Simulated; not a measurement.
CoAs₃ in space group Im-3 (No. 204; Co on 8c, As on 24g) at seven volumes, PBEsol (plane waves, PAW), atoms relaxed at each in a fixed cubic cell. One row is withheld.

```tsv
V (Å³/atom)	P (GPa)
15.399	15.19
15.907	9.24
16.414	4.22
16.922	-0.01
17.430	-3.58
17.937	?
18.445	-9.13
```

Fit the shown pressures and predict the withheld one.

Third-order Birch–Murnaghan: P = (3/2)B₀(x^(7/2) − x^(5/2))[1 + (3/4)(B′ − 4)(x − 1)] with x = (V₀/V)^(2/3). Least squares on the six rows gives V₀ = 16.921 Å³/atom, B₀ = 129.4 GPa, B′ = 4.66. At V = 17.937, x = 0.9619 and P = -6.59 GPa. The run itself gave -6.59 GPa.

The first step of the workflow began from a Materials Project structure, measured or hypothetical; the Crystallography Open Database files this formula in space group No. 204, but the cells were not matched. Its standing as an ambient phase is unchecked. The cell was relaxed with PBEsol under the symmetry of its start; its stability against distortions is not shown here. No spin polarisation was allowed.

Potentials: the later of the program's two PAW sets.
